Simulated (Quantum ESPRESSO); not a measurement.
```
CELL_PARAMETERS angstrom
      3.88568     0.00000     0.00000
      0.00000     3.88568     0.00000
      0.00000     0.00000     5.48900
ATOMIC_POSITIONS crystal
  S  0.50000 0.50000 0.00000
  Zn 0.50000 0.00000 0.76321
  Zn 0.00000 0.50000 0.23679
  Se 0.00000 0.00000 0.50000
```

Cell and atoms were relaxed with PBEsol from Materials Project entry mp-1215430, within its symmetry.

Problem. What does PBE (stringent potentials; Quantum ESPRESSO, PseudoDojo norm-conserving, 104 Ry, no spin-orbit coupling) give for the electronic structure near the Fermi level?

Solution. The PBE gap is direct, 1.69 eV at Γ. Spin-orbit splittings are left out.

The structure is a Materials Project entry; no match was found in the copy of COD used, and its stability was not checked.
